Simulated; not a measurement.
The relaxed structure here is a generated cell of Si2W: the first start was made by a random draw of sites in a space group, and the end was not matched to a known phase here, so it may be hypothetical. Known forms of Si2W include space group No. 139.

A relaxed structure of Si2W. Level of theory: PBEsol (plane waves to 420 eV, PAW, scalar-relativistic).

```
CELL_PARAMETERS angstrom
      2.96096     0.00000     0.00000
     -1.48048     2.56426     0.00000
      0.00000     0.00000     6.03167
ATOMIC_POSITIONS crystal
  Si 0.33333 0.66667 0.69241
  Si 0.33333 0.66667 0.30759
  W  0.00000 0.00000 0.00000
```

Problem. Determine the symmetry and give the standard cell with its independent sites.

Solution. Space group P-6m2 (No. 187); a = b = 2.9610 Å, c = 6.0317 Å, α = β = 90.00°, γ = 120.00°

```
atom  site  symmetry       x       y       z
----  ----  --------  ------  ------  ------
Si      2h       3m.  0.3333  0.6667  0.3076
W       1a      -6m2  0.0000  0.0000  0.0000
```

Problem. Give the shortest distances between elements (the closest pairs, up to four, under 3.6 Å).

Solution. Si–Si 2.32 Å; Si–W 2.52 Å; W–W 2.96 Å.

```yaml
volume_per_atom: 15.27 Å³
density: 8.70 g/cm³
band_gap: no gap (metallic)
Density of states at the Fermi level: about 0.40 states/eV/atom (0.05 eV Fermi–Dirac broadening, 18×18×8 k-mesh)
```

No spin polarisation in the result.

The run could not lose the symmetry of its start, so the end can be a saddle point.
